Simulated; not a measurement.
## CmP (NiAs-type structure)

Method: PBEsol, scalar-relativistic; collinear spin; PAW, 420 eV, Γ-centred 10×10×6 mesh, 0.05 eV Gaussian smearing. The datasets are the program's generated set soft_2.

```cif
data_structure
_symmetry_space_group_name_H-M 'P 1'
_symmetry_Int_Tables_number 1
_cell_length_a 3.9558
_cell_length_b 3.9558
_cell_length_c 6.9335
_cell_angle_alpha 90.000
_cell_angle_beta 90.000
_cell_angle_gamma 120.000
_cell_volume 93.96
loop_
_atom_site_label
_atom_site_type_symbol
_atom_site_fract_x
_atom_site_fract_y
_atom_site_fract_z
_atom_site_occupancy
Cm1 Cm 0.00000 0.00000 0.00000 1
Cm2 Cm 0.00000 0.00000 0.50000 1
P1 P 0.33333 0.66667 0.25000 1
P2 P 0.66667 0.33333 0.75000 1
```

This is a trial structure: such lanthanide and actinide compounds mostly take the rock-salt structure.

Magnetic state: ferromagnetic, site spin moments Cm 6.64; P -0.08 μB.

Path: Γ–M–K–Γ–A–L–H–A | L–M | H–K, with Γ = (0.000, 0.000, 0.000), M = (0.500, 0.000, 0.000), K = (0.333, 0.333, 0.000), A = (0.000, 0.000, 0.500), L = (0.500, 0.000, 0.500), H = (0.333, 0.333, 0.500) in reciprocal vectors of the calculation's cell.

Task: Is it a metal or an insulator, and if it has a gap, where are the band edges on this path?

Result: A metal: bands cross the Fermi level.

Levels between -5 and 3 eV from the Fermi level at the path's named points:
```tsv
point	spin	below E_F (eV)	above E_F (eV)
Γ	up	-3.14 -3.11 -3.11 -2.77 -2.69 -2.69 -2.67 -2.58 -2.58 -2.55 -2.43 -2.42 -2.40 -2.40 -2.26 -2.26 -0.93	0.90 1.25 1.25 1.34 1.34 1.47 1.47
Γ	down	-4.63 -1.92 -1.92 -1.02 -0.84 -0.84	0.22 0.69 0.96 0.96 0.97 1.12 1.12 1.12 1.42 1.43 1.46 1.46 2.30 2.30 2.43 2.43 2.74 2.83 2.83
M	up	-4.87 -3.27 -3.05 -3.02 -2.92 -2.72 -2.71 -2.65 -2.63 -2.57 -2.55 -2.50 -2.49 -2.49 -2.49 -2.41 -2.40 -1.43 -0.99 -0.73	0.29 1.43
M	down	-4.43 -2.90 -2.15 -1.75 -1.21 -0.94	0.01 0.82 0.94 1.03 1.03 1.12 1.16 1.18 1.30 1.30 1.43 1.44 1.45 1.68 2.20 2.24
K	up	-4.30 -3.44 -3.44 -2.85 -2.85 -2.75 -2.69 -2.58 -2.57 -2.57 -2.54 -2.51 -2.51 -2.51 -2.50 -2.50 -2.40 -1.74 -1.74 -0.56	2.27 2.83 2.83 2.94 2.94
K	down	-3.69 -2.88 -2.88 -1.88 -1.88 -0.45	0.72 0.72 0.86 0.92 1.04 1.11 1.11 1.23 1.23 1.27 1.39 1.43 1.49 1.49
A	up	-3.72 -3.72 -2.98 -2.98 -2.98 -2.98 -2.69 -2.69 -2.58 -2.58 -2.58 -2.58 -2.42 -2.42 -2.12 -2.12 -1.01 -1.01 -1.01 -1.01	2.22 2.22 2.40 2.40 2.40 2.40
A	down	-2.91 -2.91 -1.41 -1.41 -1.41 -1.41	0.75 0.75 0.93 0.93 1.08 1.08 1.08 1.08 1.38 1.38 1.38 1.38 1.42 1.42
L	up	-3.86 -3.86 -3.02 -3.02 -2.93 -2.93 -2.67 -2.67 -2.61 -2.61 -2.59 -2.59 -2.52 -2.52 -2.52 -2.52 -1.48 -1.48 -1.12 -1.12	0.84 0.84
L	down	-3.40 -3.40 -1.77 -1.77 -1.54 -1.54	0.79 0.79 0.99 0.99 1.00 1.00 1.20 1.20 1.25 1.25 1.41 1.41 1.60 1.60 2.11 2.11
H	up	-3.51 -3.51 -3.10 -3.10 -2.79 -2.79 -2.64 -2.64 -2.64 -2.64 -2.54 -2.54 -2.46 -2.46 -2.41 -2.41 -2.12 -2.12 -1.82 -1.82	1.80 1.80
H	down	-2.93 -2.93 -2.22 -2.22 -1.91 -1.91	0.89 0.89 0.96 0.96 1.00 1.00 1.11 1.11 1.28 1.28 1.34 1.34 1.43 1.43 2.99 2.99
```

Formal charges Cm³⁺, P³⁻ leave Cm³⁺ with an open 5f⁷ shell. The run still finds no gap: within 0.1 eV of the Fermi level the projected states are 46 % Cm 6d, 40 % P 3p, 11 % Cm 5f.

Without a U the 5f levels of Cm lie too near the Fermi level, so their share of the states there, and what hangs on it, is overstated. Spin–orbit coupling, which matters for such heavy elements, is left out. The run wasn't fully tested for a lower electronic state. Site moments are of spin, integrated over atomic spheres. Only parallel moments were tried, so the real magnetic order may be another.

Time and hardware: the run behind this (4 atoms in its input, 2 SCF iterations) took 25 s of wall time on 4 threads (processor not recorded). The program was a development build.
